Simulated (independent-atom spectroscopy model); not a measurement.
# LiYbGe: ion backscattering

Material: LiYbGe, density 6.465 g/cm³ (from a DFT-relaxed cell). Simulated ion backscattering from a thin film (Rutherford cross sections with L'Ecuyer screening, mean atomic weights, no energy loss or resonances); ideal resolution, and atoms about as light as the ion give no peak.

Conditions: 2 MeV ⁴He ions, scattering angle 170°.

```
energy (keV)  assignment  relative intensity  kinematic factor  cross section (b/sr)
         147          Li               0.084            0.0733               0.00533
        1607          Ge                21.0            0.8033                  1.33
        1825          Yb               100.0            0.9123                  6.35
```

Q: How do the shares of the listed intensity compare with the atomic fractions?

A: Yb: 82.6 % of the intensity, 33.3 % of the atoms; Ge: 17.3 % of the intensity, 33.3 % of the atoms; Li: 0.1 % of the intensity, 33.3 % of the atoms. The Rutherford cross section grows roughly as Z².
